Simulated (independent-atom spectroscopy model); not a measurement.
**X-ray reflectivity of CuO / PbS / BaTiO₃ / SiC**

Model calculation of the specular X-ray reflectivity by Parratt recursion with Névot-Croce roughness and Henke factors; no beam divergence or background; θ is the grazing angle of incidence, not 2θ. Photon energy 17479.3 eV; layers from the top.

```
 layer  density (g/cm³)  thickness (nm)  roughness of its top (nm)
   CuO              5.7              51                       0.24
   PbS             7.28            2.44                       0.31
BaTiO₃             5.14            3.22                       0.33
   SiC             3.21       substrate                       0.18
```

(θ (°), log₁₀ R): (0.060, -0.01), (0.070, -0.02), (0.080, -0.02), (0.090, -0.02), (0.100, -0.03), (0.110, -0.03), (0.120, -0.04), (0.130, -0.05), (0.140, -0.06), (0.150, -0.12), (0.160, -0.51), (0.170, -0.96), (0.180, -0.79), (0.190, -1.46), (0.200, -1.10), (0.210, -1.54), (0.220, -1.57), (0.230, -1.47), (0.240, -2.00), (0.250, -1.79), (0.260, -1.79), (0.270, -2.20), (0.280, -2.10), (0.290, -2.04), (0.300, -2.31), (0.310, -2.40), (0.320, -2.30), (0.330, -2.38), (0.340, -2.59), (0.350, -2.61), (0.360, -2.51), (0.370, -2.61), (0.380, -2.91), (0.390, -2.75), (0.400, -2.63), (0.410, -2.93), (0.420, -3.15), (0.430, -2.77), (0.440, -2.83), (0.450, -3.40), (0.460, -3.09), (0.470, -2.84), (0.480, -3.17), (0.490, -3.64), (0.500, -3.03), (0.510, -3.02), (0.520, -3.68), (0.530, -3.45), (0.540, -3.07), (0.550, -3.34)

The reflectivity stays below one half from 0.16° on. Away from its ends the grid shows 12 minima deeper than 0.02 in log₁₀ R, and log₁₀ R is -3.3 at 0.55°. Above the critical angle this step would barely resolve the fastest fringes.
